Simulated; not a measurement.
A run. Input:

Input:
```yaml
crystal:
  lattice:
    - [1.4740517241, -4.5425312691, 0.0]
    - [1.4740517241, 4.5425312691, 0.0]
    - [0.0, 0.0, 4.0887518489]
  atoms:
    - { symbol: Al, position: [0.5928953116, 0.4071046884, 0.25] }
    - { symbol: Ru, position: [0.8633258146, 0.1366741854, 0.25] }
    - { symbol: Al, position: [0.4071046884, 0.5928953116, 0.75] }
    - { symbol: Ru, position: [0.1366741854, 0.8633258146, 0.75] }
kpoints:
  mp_grid: { grid: [11, 11, 7] }
  band_path:
    path:
      - [[0.0, 0.0, 0.0], [-0.5, 0.5, 0.0], [-0.2763250742, 0.7236749258, 0.0]]  # Γ-Y-C_0
      - [[0.2763250742, 0.2763250742, 0.0], [0.0, 0.0, 0.0], [0.0, 0.0, 0.5], [0.2763250742, 0.2763250742, 0.5]]  # Σ_0-Γ-Z-A_0
      - [[-0.2763250742, 0.7236749258, 0.5], [-0.5, 0.5, 0.5], [-0.5, 0.5, 0.0]]  # E_0-T-Y
      - [[0.0, 0.0, 0.0], [0.0, 0.5, 0.0], [0.0, 0.5, 0.5], [0.0, 0.0, 0.5], [-0.5, 0.5, 0.5]]  # Γ-S-R-Z-T
    npoints: 6
basis: { xc_grid: 2 }
hamiltonian:
  xc: pbesol
  pseudopotentials: { paw: { folder: ./paw }, kind: paw_fr }
magnetization: { noncollinear: true, spin_orbit: true }
scf:
  n_extra_bands: 12
  convergence: { dr2_threshold: 0.0000000001 }
  occupations: { method: gaussian, width: 0.05 }
output: { eigenvalues: true }
```

Output (shortened):

```
Pseudopotential: Al, paw, valence charge 3
Pseudopotential: Ru, paw, valence charge 16
Functional definition: PBEsol
non-collinear run that drives no moment, with spin-orbit …
Crystal: 4 atoms, lattice volume = 54.756 Å³
Basis set: ecut = 420 eV, 1055 PW (Γ), exchange–correlation on 64×64×60 points (8 copies of the dense FFT grid, shifted against one another)
Bands: 50, of which v1, the nominal top of the filled ones, is band 38 counted from 1 (37 counted from 0)
Symmetry: 8 space group operations + 8 with time reversal
k-points: 144 of 847
Projection manifold: j_resolved (fully-relativistic pseudo-atomic orbitals)
SCF iter   1: F=—  HF=-12689.159534 eV  |F-HF|=—  |Δ(HF+E_count)|=         —  Δρ=1.18e-1  dr2=9.79e0  dr2_m=0.00e0 (ungated)  ethr=3.10e-3  |M|=0.00e0 ∫|m|=0.00e0 μB  |m|>n=0.0e0 m-floor=0.0e0 τ_xc=0.0e0  β_m=0.30  ⟨swp⟩=6.1  Hψ=16486  notcnv=0  defer=96
preconditioner: auto → Kerker (q_TF=auto, 2.567 Å⁻¹)
spin=Noncollinear: Kerker preconditioning applied to the charge; magnetization (m_x, m_y, m_z) channels mix plain (no charge-response kernel on spin).
SCF iter   2: F=—  HF=-12687.422558 eV  |F-HF|=—  |Δ(HF+E_count)|=    1.74e0  Δρ=6.04e-2  dr2=2.31e0  dr2_m=0.00e0 (ungated)  ethr=3.10e-3  |M|=0.00e0 ∫|m|=0.00e0 μB  |m|>n=0.0e0 m-floor=0.0e0 τ_xc=0.0e0  β_m=0.43  ⟨swp⟩=2.9  Hψ=6933  notcnv=0  defer=870
SCF iter   3: F=—  HF=-12686.905758 eV  |F-HF|=—  |Δ(HF+E_count)|=   5.17e-1  Δρ=1.76e-2  dr2=1.24e-1  dr2_m=0.00e0 (ungated)  ethr=3.10e-3  |M|=0.00e0 ∫|m|=0.00e0 μB  |m|>n=0.0e0 m-floor=0.0e0 τ_xc=0.0e0  β_m=0.72  ⟨swp⟩=2.0  Hψ=5097  notcnv=0  defer=870
SCF iter   4: F=—  HF=-12686.881666 eV  |F-HF|=—  |Δ(HF+E_count)|=   2.41e-2  Δρ=5.50e-3  dr2=1.77e-2  dr2_m=0.00e0 (ungated)  ethr=3.27e-4  |M|=0.00e0 ∫|m|=0.00e0 μB  |m|>n=0.0e0 m-floor=0.0e0 τ_xc=0.0e0  β_m=0.86  ⟨swp⟩=2.4  Hψ=6865  notcnv=0  defer=856
SCF iter   5: F=—  HF=-12686.876849 eV  |F-HF|=—  |Δ(HF+E_count)|=   4.82e-3  Δρ=1.14e-3  dr2=9.26e-4  dr2_m=0.00e0 (ungated)  ethr=4.67e-5  |M|=0.00e0 ∫|m|=0.00e0 μB  |m|>n=0.0e0 m-floor=0.0e0 τ_xc=0.0e0  β_m=0.90  ⟨swp⟩=2.3  Hψ=5290  notcnv=0  defer=856
SCF iter   6: F=—  HF=-12686.876601 eV  |F-HF|=—  |Δ(HF+E_count)|=   2.49e-4  Δρ=1.51e-4  dr2=1.13e-5  dr2_m=0.00e0 (ungated)  ethr=2.44e-6  |M|=0.00e0 ∫|m|=0.00e0 μB  |m|>n=0.0e0 m-floor=0.0e0 τ_xc=0.0e0  β_m=0.95  ⟨swp⟩=2.0  Hψ=4582  notcnv=0  defer=856
SCF iter   7: F=—  HF=-12686.876595 eV  |F-HF|=—  |Δ(HF+E_count)|=   5.74e-6  Δρ=2.43e-5  dr2=4.06e-7  dr2_m=0.00e0 (ungated)  ethr=2.98e-8  |M|=0.00e0 ∫|m|=0.00e0 μB  |m|>n=0.0e0 m-floor=0.0e0 τ_xc=0.0e0  β_m=0.98  ⟨swp⟩=2.4  Hψ=5517  notcnv=0  defer=856
SCF iter   8: F=—  HF=-12686.876595 eV  |F-HF|=—  |Δ(HF+E_count)|=   6.06e-8  Δρ=3.37e-6  dr2=8.85e-9  dr2_m=0.00e0 (ungated)  ethr=1.07e-9  |M|=0.00e0 ∫|m|=0.00e0 μB  |m|>n=0.0e0 m-floor=0.0e0 τ_xc=0.0e0  β_m=0.99  ⟨swp⟩=2.1  Hψ=4543  notcnv=0  defer=856
SCF iter  10: F=-12686.876595 eV  HF=-12686.876595 eV  |F-HF|=9.09e-12  |Δ(HF+E_count)|=  9.28e-11  Δρ=1.71e-7  dr2=1.50e-11  dr2_m=0.00e0 (ungated)  ethr=1.00e-12  |M|=0.00e0 ∫|m|=0.00e0 μB  |m|>n=0.0e0 m-floor=0.0e0 τ_xc=0.0e0  ⟨swp⟩=8.8  Hψ=11621  notcnv=0
SCF 1 converged in 10 iterations: F = -12686.876595 eV  dr2 = 1.50e-11
NSCF: frozen V_eff on 70 k-points
SCF converged after 10 iterations
Magnetization: |M| = 0.0000 μB,  M = (+0.0000, +0.0000, +0.0000) μB
Absolute magnetization: 0.0000 μB (∫|m|)
  site 0: m = (+0.0000, +0.0000, +0.0000) μB, |m| = 0.0000 μB  (R = 1.01 Å)
  site 1: m = (+0.0000, +0.0000, +0.0000) μB, |m| = 0.0000 μB  (R = 1.01 Å)
  site 2: m = (+0.0000, +0.0000, +0.0000) μB, |m| = 0.0000 μB  (R = 1.01 Å)
  site 3: m = (+0.0000, +0.0000, +0.0000) μB, |m| = 0.0000 μB  (R = 1.01 Å)
Free energy (F): -12686.876595 eV
Harris-Foulkes:  -12686.876595 eV  (|F-HF|=9.09e-12)
Internal energy: -12686.871177 eV  (E = F + TS)
E sigma→0 (E₀):  -12686.873886 eV
Entropy (-TS):   -0.005418 eV (-1.355 meV/atom)
Fermi energy:    15.614346 eV
--- Per-component energies (eV) ---
  E_band       = -267.430903
  E_kinetic    = 974.995467
  E_local      = -3659.214398  (includes V_loc(G=0)·N_el)
  E_nonlocal   = 857.086330
  E_hartree    = 1318.816313
  E_xc         = -415.437908
  E_vxc        = -490.771431  (∫ρ·V_xc dr)
  E_paw        = -7800.660224  (= ΣΔE_a)
  E_vpaw       = -587.160670  (= ΣTr[D̂ρ^β])
  E_aug_tail   = 0.001259  (compensation charges beyond the density's cutoff)
  E_ewald      = -3963.005880
  E_core_change = 0.547864  (= ΣΔE_core)
  E_smearing   = -0.005418  (= −TS)
  E_closure    = 0.000000  (closes the sum)
  Σ components = -12686.876595   (vs F -12686.876595, Δ=0.00e0)
  [band-id]    e_kinetic+e_local+e_nonlocal+2·e_hartree+e_vxc+e_vpaw+e_augmentation_tail = -267.430816   (vs E_band -267.430903, Δ=8.71e-5)
--- Band table (eV; the first three rows and the last of 144) ---
  k-point 0: bands = ["-56.3422", "-56.3422", "-56.3270", "-56.3270", "-28.7527", "-28.7527", "-28.6935", "-28.6935", "-25.4269", "-25.4269", "-25.3159", "-25.3159", "-25.2938", "-25.2938", "-25.2486", "-25.2486", "5.7926", "5.7926", "9.4778", "9.4778", …
  k-point 1: bands = ["-56.3414", "-56.3414", "-56.3277", "-56.3277", "-28.7501", "-28.7501", "-28.6968", "-28.6968", "-25.4221", "-25.4221", "-25.3223", "-25.3223", "-25.2918", "-25.2918", "-25.2511", "-25.2511", "5.9969", "5.9969", "9.5358", "9.5358", …
  k-point 2: bands = ["-56.3392", "-56.3392", "-56.3298", "-56.3298", "-28.7426", "-28.7426", "-28.7057", "-28.7057", "-25.4083", "-25.4083", "-25.3394", "-25.3394", "-25.2860", "-25.2860", "-25.2580", "-25.2580", "6.5894", "6.5894", "9.3966", "9.3966", …
  k-point 143: bands = ["-56.3348", "-56.3348", "-56.3339", "-56.3339", "-28.7274", "-28.7274", "-28.7241", "-28.7241", "-25.3897", "-25.3897", "-25.3861", "-25.3861", "-25.2630", "-25.2630", "-25.2578", "-25.2578", "8.4420", "8.4420", "9.3476", "9.3476", …
```

Cost: roughly 90 core-seconds on shared cores.

Space group Cmcm. The start of the workflow was typed in or built on a structure type; neither database checked (COD, Materials Project) lists it. COD files the formula under space group No. 221. Its standing as an ambient phase is unchecked. The PBEsol relaxation kept the symmetry of its start; its stability against distortions is not shown here. No spin polarisation was allowed.

Potentials: the earlier of the program's two PAW sets. The files were generated under PBE; for other functionals the program regenerates the frozen cores, and for LDA and PBEsol the local potential too.

The program is a plane-wave DFT code.
